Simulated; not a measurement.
Input file for the unnamed code:

Unnamed-code input:
```yaml
crystal:
  lattice:
    - [3.4549627619, 0.0, 0.0]
    - [-1.727481381, 2.992085521, 0.0]
    - [0.0, 0.0, 11.6035166266]
  atoms:
    - { symbol: Ti, position: [0.3333333333, 0.6666666667, 0.3837221804] }
    - { symbol: Ti, position: [0.6666666667, 0.3333333333, 0.6162778196] }
    - { symbol: Ti, position: [0.6666666667, 0.3333333333, 0.8837221804] }
    - { symbol: Ti, position: [0.3333333333, 0.6666666667, 0.1162778196] }
    - { symbol: P, position: [0.6666666667, 0.3333333333, 0.25] }
    - { symbol: P, position: [0.3333333333, 0.6666666667, 0.75] }
    - { symbol: P, position: [0.0, 0.0, 0.5] }
    - { symbol: P, position: [0.0, 0.0, 0.0] }
kpoints:
  mp_grid: { grid: [14, 14, 4] }
basis: { xc_grid: 2 }
hamiltonian:
  xc: pbesol
  pseudopotentials: { kind: paw }
scf:
  occupations: { method: gaussian, width: 0.05 }
relax:
  f_tol: 0.002
  max_steps: 60
  cell: { stress_tol: 0.015 }
output: { eigenvalues: true }
```

Output (shortened):

```
Relaxation: its limit of steps is 60 (relax.max_steps)
Pseudopotentials: kind: paw
Pseudopotential: Ti, paw, valence charge 12
Pseudopotential: P, paw, valence charge 5
Functional definition: PBEsol
Crystal: 8 atoms, lattice volume = 119.952 Å³
Basis set: ecut = 420 eV, 2307 PW (Γ), exchange–correlation on 48×48×160 points (8 copies of the dense FFT grid, shifted against one another)
Bands: 42, of which v1, the nominal top of the filled ones, is band 34 counted from 1 (33 counted from 0)
Symmetry: 24 space group operations
Space group: P63/mmc (ITA 194), of the structure as read, at distance tolerance 4.9e-5 Å
k-points: 72 of 784
PAW frozen core: Ti, regenerated for the run's functional, and the local potential with it
PAW frozen core: P, regenerated for the run's functional, and the local potential with it
Initial wavefunctions: pseudopotential atomic-orbital guess
Eigensolver: davidson
Functional: x = pbesol(κ = 0.804, μ = 0.12345679012345678), c = pbesol(β = 0.046)
all-band conjugate gradients solve this SCF's bands
SCF 1 converged in 6 iterations: F = -12866.011787 eV  dr2 = 8.23e-8
relax step   1: F+E_penalty+E_count = -12866.01178727 eV  Δ(F+E_penalty+E_count) = +0.000e0 eV  max|allowed force component| = 2.081e-2 eV/Å  Δτ_max = 0.0000 Å  P = +0.006 GPa  Ω = 119.952 Å³  (6 SCF iters, dr2 threshold 1.00e-7 eV, accepted)
density extrapolation: transplant  |δρ|_rms = 2.575e-2 e/Å³  SAD shift = 2.804e-3 e/Å³
Crystal: 8 atoms, lattice volume = 119.971 Å³
Basis set: ecut = 420 eV, 2319 PW (Γ), exchange–correlation on 48×48×160 points (8 copies of the dense FFT grid, shifted against one another)
Initial density: handed on by an earlier stage of this run
Initial wavefunctions: those handed on with the density
SCF 2 converged in 6 iterations: F = -12866.011830 eV  dr2 = 7.99e-10
relax step   2: F+E_penalty+E_count = -12866.01183040 eV  Δ(F+E_penalty+E_count) = -4.313e-5 eV  max|allowed force component| = 2.232e-3 eV/Å  Δτ_max = 0.0012 Å  P = -0.025 GPa  Ω = 119.971 Å³  energy of the carried Pulay correction = -3.195e-6 eV  (6 SCF …
density extrapolation: transplant  |δρ|_rms = 2.574e-2 e/Å³  SAD shift = 3.734e-4 e/Å³
Crystal: 8 atoms, lattice volume = 119.959 Å³
SCF 3 converged in 6 iterations: F = -12866.011840 eV  dr2 = 2.37e-12
relax step   3: F+E_penalty+E_count = -12866.01183990 eV  Δ(F+E_penalty+E_count) = -9.503e-6 eV  max|allowed force component| = 2.831e-4 eV/Å  Δτ_max = 0.0001 Å  P = -0.006 GPa  Ω = 119.959 Å³  energy of the carried Pulay correction = -1.113e-6 eV  (6 SCF …
Crystal: 8 atoms, lattice volume = 119.959 Å³
Initial wavefunctions: pseudopotential atomic-orbital guess (no wavefunctions were taken with the density)
SCF 4 converged in 8 iterations: F = -12866.011840 eV  dr2 = 2.34e-16
relax step   4: F+E_penalty+E_count = -12866.01184035 eV  Δ(F+E_penalty+E_count) = -4.530e-7 eV  max|allowed force component| = 2.843e-4 eV/Å  Δτ_max = 0.0000 Å  P = -0.005 GPa  Ω = 119.959 Å³  stress off target by 6.60e-3 GPa  SCF on the basis re-selected at …
SCF converged after 8 iterations
Stability not checked: this state was not tested for a lower state beside it, because too few of the mixer's solves of this state at the end of the SCF gave a …
Free energy (F): -12866.011840 eV
Harris-Foulkes:  -12866.011840 eV  (|F-HF|=1.82e-12)
Internal energy: -12866.007568 eV  (E = F + TS)
E sigma→0 (E₀):  -12866.009704 eV
Entropy (-TS):   -0.004272 eV (-0.534 meV/atom)
Fermi energy:    12.922439 eV
--- Per-component energies (eV) ---
  E_band       = -545.234845
  E_kinetic    = 1387.403269
  E_local      = -3799.276762  (includes V_loc(G=0)·N_el)
  E_nonlocal   = 172.420642
  E_hartree    = 1574.821220
  E_xc         = -641.280182
  E_vxc        = -742.595758  (∫ρ·V_xc dr)
  E_paw        = -6307.015928  (= ΣΔE_a)
  E_vpaw       = -712.829148  (= ΣTr[D̂ρ^β])
  E_aug_tail   = 0.000472  (compensation charges beyond the density's cutoff)
  E_ewald      = -5253.822221
  E_core_change = 0.741922  (= ΣΔE_core)
  E_smearing   = -0.004272  (= −TS)
  E_closure    =  0.000000  (closes the sum)
  Σ components = -12866.011840   (vs F -12866.011840, Δ=0.00e0)
--- Forces (eV/Å), atoms counted from 1 ---
  atom   1  Ti     0.00000000     0.00000000     0.00028425
  atom   2  Ti     0.00000000     0.00000000    -0.00028425
  atom   3  Ti     0.00000000     0.00000000     0.00028425
  atom   4  Ti     0.00000000     0.00000000    -0.00028425
  atom   5  P      0.00000000     0.00000000     0.00000000
  atom   6  P      0.00000000     0.00000000     0.00000000
  atom   7  P      0.00000000     0.00000000     0.00000000
  atom   8  P      0.00000000     0.00000000     0.00000000
  max |Σ_I F_I| component: 1.85e-17 eV/Å
--- Stress (GPa, compression-positive) ---
       -0.004943       0.000000       0.000000
        0.000000      -0.004943       0.000000
        0.000000       0.000000      -0.006598
  P = ⅓ Tr σ = -0.0055 GPa (-0.055 kbar)
  The stress holds the Pulay correction. Without it, at fixed plane waves, as pw.x and ABINIT print it: P = -0.0322 GPa
  The stress includes an estimate of the error left by incomplete SCF convergence (largest component  0.0000 GPa; it does not cover the PAW one-centre terms).
--- Band table (eV; the first three rows and the last of 72) ---
  k-point 0: bands = ["-43.8933", "-43.8832", "-43.8808", "-43.8707", "-20.3817", "-20.2709", "-20.2700", "-20.2667", "-20.2667", "-20.2555", "-20.2555", "-20.2521", "-20.2521", "-20.2408", "-20.2408", "-20.1571", "0.0981", "0.8563", "1.3132", "2.6845", …
  k-point 1: bands = ["-43.8924", "-43.8865", "-43.8775", "-43.8715", "-20.3733", "-20.3133", "-20.2657", "-20.2657", "-20.2590", "-20.2590", "-20.2486", "-20.2486", "-20.2418", "-20.2418", "-20.2273", "-20.1658", "0.1603", "0.6231", "1.6187", "2.5090", …
  k-point 2: bands = ["-43.8900", "-43.8900", "-43.8739", "-43.8739", "-20.3493", "-20.3493", "-20.2630", "-20.2630", "-20.2630", "-20.2630", "-20.2445", "-20.2445", "-20.2445", "-20.2445", "-20.1905", "-20.1905", "0.3422", "0.3422", "2.0940", "2.0940", …
  k-point 71: bands = ["-43.8748", "-43.8748", "-43.8650", "-43.8650", "-20.3686", "-20.3686", "-20.3505", "-20.3505", "-20.3450", "-20.3450", "-20.3155", "-20.3155", "-20.2779", "-20.2779", "-20.1857", "-20.1857", "2.5539", "2.5539", "3.1367", "3.1367", …
  band table: 42 of 42 bands, residual norms ≤ 1.0e-3 eV
--- Relaxed structure (3 steps of the walk, 3 accepted, 1 SCFs on fresh bases) ---
  F+E_penalty+E_count = -12866.01184035 eV   max|allowed force component| = 2.843e-4 eV/Å   (the final SCF, on the basis selected at the relaxed cell)
to start a new deck from the relaxed geometry:
  cell:  # Å, volume = 119.9585 Å³
    - [3.454530904258384, 2.8863888408205858e-11, 0.0]
    - [-1.7272654521541888, 2.991711521231757, 0.0]
    - [0.0, 0.0, 11.607063718483534]
  atoms:
    - { symbol: Ti, position: [0.33333333333333337, 0.6666666666666666, 0.3838144970905461] }
    - { symbol: Ti, position: [0.6666666666666667, 0.3333333333333333, 0.616185502909454] }
    - { symbol: Ti, position: [0.6666666666666667, 0.3333333333333333, 0.8838144970905459] }
    - { symbol: Ti, position: [0.33333333333333337, 0.6666666666666666, 0.11618550290945387] }
    - { symbol: P, position: [0.6666666666666667, 0.3333333333333333, 0.25] }
    - { symbol: P, position: [0.33333333333333337, 0.6666666666666666, 0.7500000000000001] }
    - { symbol: P, position: [0.0, 0.0, 0.5] }
    - { symbol: P, position: [0.0, 0.0, 0.0] }
```

Cost: very roughly 80 core-seconds on shared cores.

Space group P6_3/mmc. The first step of the workflow began from a Materials Project structure, measured or hypothetical; the Crystallography Open Database files this formula in space group No. 194, but the cells were not matched. Its standing as an ambient phase is unchecked. The cell was relaxed with PBEsol under the symmetry of its start; whether a distortion lowers the energy is not shown. The run is not spin-polarised.

Potentials: the later of the program's two PAW sets.

The unnamed code is a plane-wave DFT program.
